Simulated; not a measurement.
**Ba2In2SbH3: a first pass over candidate cells**

The calculation used an electronic-structure code, DFT PBE, scalar-relativistic, plane waves, PAW. The screen uses 420 eV, coarse Γ-centred meshes (up to 0.6 Å⁻¹ on the start cell), Gaussian smearing of 0.15 eV, tolerances of 0.08 eV/Å and 0.8 GPa and 16 steps at most, with the symmetry of each start kept. No spin polarisation. Energies are free energies per atom, good to about 0.1 eV/atom between metallic cells, end volumes are rough, and groups of ends are read at 0.1 Å.

The candidates are structure types from databases with the species swapped and random cells on Wyckoff sites, with guessed sizes.

| # | made from | sites | V start (Å³/atom) |
| --- | --- | --- | --- |
| 1 | random sites (P4mm) | Ba 2c; In 2c; Sb 1a; H 1b, 1b, 1a | 25.2 |
| 2 | random sites (P-3m1) | Ba 2d; In 2d; Sb 1b; H 3e | 24.8 |
| 3 | random sites (I4/mmm) | Ba 4d; In 4e; Sb 2b; H 4e, 2a | 25.7 |
| 4 | random sites (P4mm) | Ba 1a, 1b; In 2c; Sb 1b; H 1a, 1b, 1b | 26.6 |
| 5 | random sites (P4/mmm) | Ba 2f; In 1c, 1b; Sb 1a; H 1d, 2g | 23.9 |
| 6 | random sites (R-3m) | Ba 6c; In 6c; Sb 3a; H 9d | 23.9 |
| 7 | random sites (I4/mmm) | Ba 4c; In 4e; Sb 2a; H 4e, 2b | 25.8 |
| 8 | random sites (R-3m) | Ba 6c; In 6c; Sb 3a; H 6c, 3b | 23.4 |
| 9 | random sites (P6/mmm) | Ba 2e; In 2d; Sb 1b; H 3g | 24.6 |
| 10 | random sites (P6/mmm) | Ba 2d; In 2e; Sb 1b; H 1a, 2c | 25.1 |
| 11 | random sites (I4/mmm) | Ba 4e; In 4c; Sb 2b; H 4d, 2a | 24.9 |
| 12 | random sites (I4/mmm) | Ba 4d; In 4e; Sb 2a; H 4c, 2b | 21.9 |
| 13 | Ti3NbAl2C2 cell (P3m1) | Ba 1b, 1b; In 1a, 1c; Sb 1a; H 1c, 1c, 1a | 21.8 |
| 14 | random sites (P31m) | Ba 2b; In 2b; Sb 1a; H 3c | 24.6 |
| 15 | Ti3NbAl2C2 cell (P3m1) | Ba 1a, 1c; In 1b, 1b; Sb 1a; H 1c, 1c, 1a | 21.8 |
| 16 | random sites (P-62m) | Ba 2d; In 2c; Sb 1b; H 3f | 25.1 |
| 17 | random sites (I4/mmm) | Ba 4c; In 4d; Sb 2a; H 4e, 2b | 25.7 |
| 18 | random sites (P4/mmm) | Ba 1b, 1a; In 2e; Sb 1d; H 2h, 1c | 21.8 |
| 19 | random sites (Immm) | Ba 4i; In 4h; Sb 2c; H 4e, 2a | 26.5 |
| 20 | random sites (P3m1) | Ba 1c, 1b; In 1a, 1c; Sb 1b; H 3d | 27.1 |
| 21 | random sites (Immm) | Ba 4j; In 4h; Sb 2b; H 4f, 2a | 23.7 |
| 22 | random sites (P4/mmm) | Ba 2e; In 2f; Sb 1b; H 1a, 2g | 26.8 |
| 23 | random sites (P-4m2) | Ba 1b, 1a; In 2g; Sb 1c; H 2g, 1d | 23.5 |
| 24 | random sites (P-62m) | Ba 2c; In 2e; Sb 1a; H 3g | 23.5 |
| 25 | random sites (R-3m) | Ba 6c; In 6c; Sb 3b; H 9e | 26.2 |
| 26 | random sites (P6mm) | Ba 2b; In 2b; Sb 1a; H 2b, 1a | 23.3 |
| 27 | random sites (P4/mmm) | Ba 2g; In 2e; Sb 1c; H 2f, 1d | 22.6 |
| 28 | random sites (P-3m1) | Ba 2d; In 2c; Sb 1a; H 3f | 24.3 |
| 29 | random sites (P3m1) | Ba 1a, 1a; In 1c, 1b; Sb 1a; H 1c, 1b, 1b | 23.4 |
| 30 | random sites (I-4m2) | Ba 4e; In 2d, 2c; Sb 2a; H 4f, 2b | 23.2 |
| 31 | random sites (I4/mmm) | Ba 4d; In 4c; Sb 2b; H 4e, 2a | 26.3 |
| 32 | random sites (P-3m1) | Ba 2c; In 2d; Sb 1b; H 2d, 1a | 27.6 |
| 33 | random sites (C2/m) | Ba 2b, 2c; In 4f; Sb 2d; H 4e, 2a | 24.8 |

**Question.** What does the screen give?

**Answer.** The lowest end, though stopped early, has space group R-3m (No. 166) and 23.4 Å³/atom; only candidate 8 reaches it. The lowest start before relaxing, candidate 25, ends close behind. 6 other ends lie within 0.1 eV/atom of it, so the top isn't resolved yet.

| # | E start (eV/atom) | E end (eV/atom) | end group | V end (Å³/atom) | finished | same end as |
| --- | --- | --- | --- | --- | --- | --- |
| 8 | 1.28 | 0.00 | R-3m | 23.4 | stopped early | - |
| 2 | 0.71 | 0.01 | P-3m1 | 26.9 | yes | - |
| 20 | 1.31 | 0.01 | P3m1 | 30.2 | yes | - |
| 29 | 0.72 | 0.04 | P3m1 | 26.2 | yes | - |
| 13 | 1.25 | 0.07 | P3m1 | 24.7 | stopped early | - |
| 25 | 0.22 | 0.08 | R-3m | 28.0 | yes | - |
| 15 | 0.85 | 0.08 | P3m1 | 23.1 | stopped early | - |
| 6 | 0.84 | 0.13 | R-3m | 26.4 | stopped early | - |
| 4 | 1.66 | 0.18 | P4mm | 27.2 | stopped early | - |
| 14 | 0.95 | 0.19 | P6mm | 28.2 | yes | - |
| 32 | 1.08 | 0.21 | P-3m1 | 31.6 | yes | - |
| 11 | 0.75 | 0.21 | I4/mmm | 26.9 | yes | - |
| 27 | 0.58 | 0.23 | P4/mmm | 25.9 | yes | - |
| 23 | 0.75 | 0.24 | P-4m2 | 26.5 | yes | - |
| 1 | 1.09 | 0.25 | P4mm | 26.1 | stopped early | - |
| 28 | 0.55 | 0.30 | P-3m1 | 36.6 | yes | - |
| 19 | 2.84 | 0.32 | Immm | 34.9 | yes | - |
| 7 | 3.79 | 0.32 | I4/mmm | 32.4 | yes | - |
| 26 | 1.21 | 0.33 | P6mm | 31.2 | stopped early | - |
| 21 | 1.92 | 0.38 | Immm | 31.4 | yes | - |
| 12 | 1.12 | 0.42 | I4/mmm | 33.2 | yes | - |
| 33 | 1.21 | 0.45 | C2/m | 27.5 | yes | - |
| 16 | 0.66 | 0.48 | P-62m | 31.9 | yes | - |
| 24 | 1.94 | 0.50 | P-62m | 37.5 | yes | - |
| 3 | 0.73 | 0.59 | I4/mmm | 32.1 | yes | - |
| 22 | 0.93 | 0.59 | P4/mmm | 37.5 | yes | - |
| 31 | 0.78 | 0.60 | I4/mmm | 31.4 | yes | - |
| 17 | 1.02 | 0.63 | I4/mmm | 37.6 | yes | - |
| 30 | 1.73 | 0.69 | I-4m2 | 35.3 | yes | - |
| 5 | 2.17 | 0.70 | P4/mmm | 46.0 | yes | - |
| 18 | 1.70 | 0.77 | P4/mmm | 34.5 | yes | - |
| 9 | 2.22 | 0.80 | P6/mmm | 50.2 | yes | - |
| 10 | 1.51 | 0.95 | P6/mmm | 37.0 | yes | - |

Energies count from the lowest end; groups are read at 0.1 Å. Cells stopped early, at the step cap or the time limit, are upper bounds. Ends are matched loosely, so a merged end can be a slightly distorted copy, and ends listed apart can be strained forms of one structure.

These runs have no spin–orbit coupling, which can matter for Sb. With hydrogen, zero-point motion can shift such differences by 10 meV/atom or more. The runs shown took about 35 CPU minutes on Arm Neoverse V1, a shared host. Some candidate types were left out of the draw beforehand, so a known form may be missing.
